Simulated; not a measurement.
AlN (wurtzite, P6_3mc) at seven volumes, the unnamed program at the r²SCAN level (PAW), shape and atoms relaxed at each. One row is withheld.

```
V (Å³/atom)  P (GPa)  gap on the k-mesh (eV)
-----------  -------  ----------------------
9.467              ?                       ?
9.779          14.61                    5.43
10.091          6.79                    5.15
10.403          0.01                    4.88
10.715         -5.87                    4.62
11.027        -10.95                    4.37
11.339        -15.34                    4.13
```

Q: Fit the shown pressures and predict the withheld one.

A: Third-order Birch–Murnaghan: P = (3/2)B₀(x^(7/2) − x^(5/2))[1 + (3/4)(B′ − 4)(x − 1)] with x = (V₀/V)^(2/3). Least squares on the six rows gives V₀ = 10.403 Å³/atom, B₀ = 210.0 GPa, B′ = 3.81. At V = 9.467, x = 1.0649 and P = 23.69 GPa. The run itself gave 23.65 GPa.

Q: Do the same for the gap.

A: A parabola in y = ln(V/V₀) gives E_g = 4.88 + (-8.8)y + (1)y² eV; at y = -0.0943 that is 5.72 eV. The run gave 5.71 eV.

Symmetry was held in the r²SCAN relaxation.

Potentials: the later of the program's two PAW sets. The files were generated under PBE; for other functionals the program regenerates the frozen cores, and for LDA and PBEsol the local potential too.
